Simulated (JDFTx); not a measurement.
An input for JDFTx (a modified build) (Na(1 0 -1 0), linear PCM (GLSSA13), water, 0.5 M NaF; bohr, hartree) and the course of its log:

```
lattice \
  6.9707654147 0.0000000000 0.0000000000 \
  0.0000000000 11.8470521232 0.0000000000 \
  0.0000000000 0.0000000000 44.4085639287
coords-type Lattice
ion Na 0.7500000000 0.7500000000 -0.1585956090 0
ion Na 0.2500000000 0.2500000000 -0.1132825780 0
ion Na 0.2500000000 0.7500000000 -0.0226565160 0
ion Na 0.7500000000 0.2500000000 0.0226565160 0
ion Na 0.7500000000 0.7500000000 0.1132825780 0
ion Na 0.2500000000 0.2500000000 0.1585956090 0
ion-species pseudo/na_pbe_v1.5.upf
elec-cutoff 20 100
elec-ex-corr gga-PBE
coulomb-interaction Slab 001
coulomb-truncation-embed 0 0 0
kpoint-folding 6 4 1
elec-smearing Fermi 0.01
elec-n-bands 39
electronic-scf nIterations 100 energyDiffThreshold 1e-08
fluid LinearPCM
pcm-variant GLSSA13
fluid-solvent H2O
fluid-cation Na+ 0.5
fluid-anion F- 0.5
fluid-minimize nIterations 400 knormThreshold 1e-11
wavefunction read vac.wfns
elec-initial-eigenvals vac.eigenvals
dump-name f0.$VAR
dump End State Ecomponents EigStats BandEigs Forces ElecDensity IonicPositions Fillings Kpoints Dtot FluidDebug BoundCharge FluidDensity
```

```
[one cycle in 5 is shown, and the last three; fluid-solver lines are left out]
	FillingsUpdate:  mu: -0.082168204  nElectrons: 54.000000
SCF: Cycle:  0   F: -286.038569631093196   dF: -5.254e-03   |Residual|: 9.095e-03   |deigs|: 9.558e-04
	FillingsUpdate:  mu: -0.066375060  nElectrons: 54.000000
SCF: Cycle:  5   F: -286.046131619988728   dF: -7.492e-03   |Residual|: 5.653e-03   |deigs|: 1.980e-02
	FillingsUpdate:  mu: -0.040549576  nElectrons: 54.000000
SCF: Cycle: 10   F: -286.029500111698951   dF: +9.952e-03   |Residual|: 1.687e-02   |deigs|: 7.474e-03
	FillingsUpdate:  mu: -0.060335750  nElectrons: 54.000000
SCF: Cycle: 15   F: -286.046892382532292   dF: +3.785e-04   |Residual|: 3.763e-02   |deigs|: 2.589e-03
	FillingsUpdate:  mu: -0.039713598  nElectrons: 54.000000
SCF: Cycle: 20   F: -286.036643400150126   dF: +8.486e-03   |Residual|: 1.724e-02   |deigs|: 7.172e-03
	FillingsUpdate:  mu: -0.054078955  nElectrons: 54.000000
SCF: Cycle: 25   F: -286.048106306893033   dF: -1.281e-05   |Residual|: 3.709e-03   |deigs|: 1.157e-03
	FillingsUpdate:  mu: -0.053166203  nElectrons: 54.000000
SCF: Cycle: 30   F: -286.047955472234491   dF: -3.680e-05   |Residual|: 3.854e-03   |deigs|: 1.167e-04
	FillingsUpdate:  mu: -0.051329748  nElectrons: 54.000000
SCF: Cycle: 35   F: -286.047103196531339   dF: +1.113e-03   |Residual|: 4.983e-03   |deigs|: 4.964e-03
	FillingsUpdate:  mu: -0.052918964  nElectrons: 54.000000
SCF: Cycle: 40   F: -286.048989015572431   dF: -6.031e-04   |Residual|: 4.439e-03   |deigs|: 1.932e-03
	FillingsUpdate:  mu: -0.053671198  nElectrons: 54.000000
SCF: Cycle: 45   F: -286.049357300521308   dF: -1.889e-03   |Residual|: 5.632e-03   |deigs|: 2.027e-03
	FillingsUpdate:  mu: -0.052332195  nElectrons: 54.000000
SCF: Cycle: 50   F: -286.049555334048989   dF: -1.910e-03   |Residual|: 3.746e-03   |deigs|: 3.616e-03
	FillingsUpdate:  mu: -0.047438202  nElectrons: 54.000000
SCF: Cycle: 55   F: -286.046428097970761   dF: +1.282e-03   |Residual|: 5.956e-03   |deigs|: 9.192e-03
	FillingsUpdate:  mu: -0.056809979  nElectrons: 54.000000
SCF: Cycle: 60   F: -286.050783511649513   dF: +4.327e-04   |Residual|: 2.809e-03   |deigs|: 1.170e-03
	FillingsUpdate:  mu: -0.058005186  nElectrons: 54.000000
SCF: Cycle: 65   F: -286.038028225555991   dF: +8.133e-03   |Residual|: 1.326e-02   |deigs|: 3.091e-03
	FillingsUpdate:  mu: -0.059257245  nElectrons: 54.000000
SCF: Cycle: 70   F: -286.051297035520520   dF: -3.626e-03   |Residual|: 3.023e-03   |deigs|: 4.785e-03
	FillingsUpdate:  mu: -0.049292003  nElectrons: 54.000000
SCF: Cycle: 75   F: -286.035786195436856   dF: +1.358e-02   |Residual|: 1.273e-02   |deigs|: 1.619e-02
	FillingsUpdate:  mu: -0.055909164  nElectrons: 54.000000
SCF: Cycle: 80   F: -286.051707867149446   dF: -5.702e-03   |Residual|: 5.194e-03   |deigs|: 4.674e-03
	FillingsUpdate:  mu: -0.060541241  nElectrons: 54.000000
SCF: Cycle: 85   F: -286.052596003844428   dF: +3.372e-04   |Residual|: 2.640e-03   |deigs|: 9.188e-04
	FillingsUpdate:  mu: -0.062714930  nElectrons: 54.000000
SCF: Cycle: 90   F: -286.051913630770741   dF: -2.547e-04   |Residual|: 5.656e-03   |deigs|: 7.627e-04
	FillingsUpdate:  mu: -0.064668467  nElectrons: 54.000000
SCF: Cycle: 95   F: -286.053348116891073   dF: +1.670e-04   |Residual|: 4.436e-03   |deigs|: 2.134e-04
	FillingsUpdate:  mu: -0.064796296  nElectrons: 54.000000
SCF: Cycle: 97   F: -286.050960752913340   dF: +2.702e-03   |Residual|: 6.811e-03   |deigs|: 2.317e-03
	FillingsUpdate:  mu: -0.066783091  nElectrons: 54.000000
SCF: Cycle: 98   F: -286.054808437488589   dF: -3.848e-03   |Residual|: 2.845e-03   |deigs|: 4.456e-03
	FillingsUpdate:  mu: -0.065085270  nElectrons: 54.000000
SCF: Cycle: 99   F: -286.051881276512006   dF: +2.927e-03   |Residual|: 5.922e-03   |deigs|: 3.991e-03
SCF: None of the convergence criteria satisfied after 100 iterations.
IonicMinimize: Iter:   0  F: -286.051881276512006  |grad|_K:  0.000e+00
IonicMinimize: Converged (|grad|_K<1.000000e-04).
```

This run gave no converged result. The electronic loop ended without meeting its threshold, so the last energy, levels and forces aren't results.
